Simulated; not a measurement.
**Calculated ³³S NMR of the central transition for RuS₂**

Cell: a structure deposited in the COD, ions relaxed with PBE at fixed cell.

```cif
data_RuS2
_symmetry_space_group_name_H-M 'Pa-3'
_symmetry_Int_Tables_number 205
_cell_length_a 5.6106
_cell_length_b 5.6106
_cell_length_c 5.6106
_cell_angle_alpha 90.000
_cell_angle_beta 90.000
_cell_angle_gamma 90.000
loop_
_atom_site_label
_atom_site_type_symbol
_atom_site_symmetry_multiplicity
_atom_site_Wyckoff_symbol
_atom_site_fract_x
_atom_site_fract_y
_atom_site_fract_z
Ru Ru 4 a 0.0000 0.0000 0.0000
S S 8 c 0.3868 0.3868 0.3868
```

One atom of each set is listed.

Computed with an electronic-structure code: DFT, PBE, plane waves and PAW, scalar-relativistic, collinear spin, 420 eV cutoff, Γ-centred 5×5×5 k-points, Fermi–Dirac smearing 0.02 eV. Start moments as typed (μB): 2 on each Ru, none on the rest.

³³S has I = 3/2 and Q = -69.40 mb (Pyykkö 2018); at 23.5 T its Larmor frequency is ν₀ = 76.9 MHz. Only the quadrupole interaction is simulated: positions count from each site's isotropic chemical shift, and shift anisotropy, dipolar and J coupling are left out.

(1) Simulate the second-order pattern (static powder, Gaussian broadening 60 kHz) of site S (1 S at 2.20 Å, 3 Ru at 2.35 Å).

Results:

(1) The calculation gives C_Q = -24.2 MHz and η = 0.00, so ν_Q = 12.1 MHz and the centre of gravity lies at -2481 ppm (-191 kHz).

```csv
offset (kHz),height
-691.2,8
-643.2,78
-595.2,100
-547.2,66
-499.2,52
-451.2,45
-403.2,41
-355.1,39
-307.1,36
-259.1,35
-211.1,34
-163.1,34
-115.1,33
-67.1,33
-19.0,31
29.0,27
77.0,27
125.0,29
173.0,32
221.0,37
269.0,47
317.1,71
365.1,55
413.1,6
```

An axis of threefold or higher order runs through S, so V_zz lies along it and η is zero. The structure holds S–S bonds (2.20 Å).

With ν_Q/ν₀ up to 0.16, terms beyond second order are no longer negligible.

Without spin–orbit coupling (the program notes it for Ru) the gradients can shift by some per cent, and by up to a factor of two, as the program warns. The start moments die out, and the run ends without spin.

The relaxation (4 steps) took 2.2 min of wall time (2.1 min of CPU time) and 0.6 GiB at its peak, on 1 thread of Arm Neoverse N1 (aarch64; 36 cores open to the job, memory cap 3.0 GiB, no GPU), a shared host with a load of 0.9 a core.
